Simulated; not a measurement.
A starting guess for CaB$_{6}$:

```xyz
7
Lattice="4.1450 0.0000 0.0000 0.0000 4.1450 0.0000 0.0000 0.0000 4.1450" Properties=species:S:1:pos:R:3 pbc="T T T"
Ca     2.0725     2.0725     2.0725
B      0.0000     0.0000     1.2145
B      0.0000     0.0000     2.9305
B      1.2145     0.0000     0.0000
B      2.9305     0.0000     0.0000
B      0.0000     1.2145     0.0000
B      0.0000     2.9305     0.0000
```

Question: What pressure and largest force component does r²SCAN in a plane-wave PAW code find here?

Answer: 0.9 GPa and 1.31 eV/Å.

Question: Cell and atoms are relaxed under the start's symmetry. What changes?

Answer: The volume shrinks by 0.6 % and the energy changes by -12 meV/atom; space group Pm-3m. Structure at the end of this first relaxation, on a coarse k-mesh:
```xyz
7
Lattice="4.1360 0.0000 0.0000 0.0000 4.1360 0.0000 0.0000 0.0000 4.1360" Properties=species:S:1:pos:R:3 pbc="T T T"
Ca     2.0680     2.0680     2.0680
B      0.0000     0.0000     1.2334
B      0.0000     0.0000     2.9027
B      1.2334     0.0000     0.0000
B      2.9027     0.0000     0.0000
B      0.0000     1.2334     0.0000
B      0.0000     2.9027     0.0000
```

The r²SCAN relaxation kept the symmetry of its start.

Potentials: the later of the program's two PAW sets.
